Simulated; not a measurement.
PtS (space group P4_2/mmc)

```
PtS
1.0
    6.89175     0.00000     0.00000
    0.00000     3.44587     0.00000
    0.00000     0.00000     6.04660
Pt S
4 4
Direct
  0.25000   0.00000   0.50000
  0.75000   0.00000   0.50000
  0.00000   0.50000   0.00000
  0.50000   0.50000   0.00000
  0.00000   0.00000   0.75000
  0.50000   0.00000   0.75000
  0.00000   0.00000   0.25000
  0.50000   0.00000   0.25000
```

The atoms are displaced by Q × the pattern below (from a DFPT mode at X = (0.5, 0.0, 0.0), largest move 1; Q in Å), at fixed cell. (q is in reciprocal vectors of the primitive cell; the cell shown is doubled to hold the pattern.)

| atom | x | y | z |
|---|---|---|---|
| Pt3 | 0.000 | -0.293 | 0.000 |
| Pt4 | 0.000 | 0.293 | 0.000 |
| S5 | 0.000 | 1.000 | 0.000 |
| S6 | 0.000 | -1.000 | 0.000 |
| S7 | 0.000 | 1.000 | 0.000 |
| S8 | 0.000 | -1.000 | 0.000 |

Atoms not listed stay in place.

These are LDA (plane waves to 420 eV, PAW, scalar-relativistic) values and carry that method's errors. k mesh 5×10×6 (Γ-centred), Fermi-Dirac smearing 0.05 eV. The energy includes the smearing's −TS. As the smearing reaches across the gap at some points, energies and forces of such displacements shift with the k mesh and the smearing. PtS is run without spin polarisation. PtS was relaxed with its symmetry unable to fall. Spin-orbit coupling is left out, though Pt is heavy. ΔE is measured from the undisplaced structure. The last digit holds for this mesh only.

```csv
Q (Å),ΔE (meV/cell)
-0.2800,3382.6
-0.2333,2327.0
-0.1867,1470.9
-0.1400,withheld
-0.0933,359.8
-0.0467,89.4
0.0000,0.0
0.0467,89.4
0.0933,359.8
0.1400,withheld
0.1867,1470.9
0.2333,2327.0
0.2800,3382.6
```

Fit an even polynomial form (powers 2, 4, 6) to the given rows and predict ΔE at Q = -0.1400.

Least squares on the 11 given rows: ΔE = (40850)·Q² + (47270)·Q⁴ + (-229300)·Q⁶, in meV/cell with Q in Å; root-mean-square residual 0.51 meV/cell. At -0.1400 the fit gives 817.1 meV/cell; the calculation gives 817.4 meV/cell, so the interpolation is off by -0.3 (-0.0 %). The quadratic term alone would give 800.7 meV/cell.

(A displaced cell: forces are minus the slopes of the energy, force constants its curvatures, and phonons follow from these.)
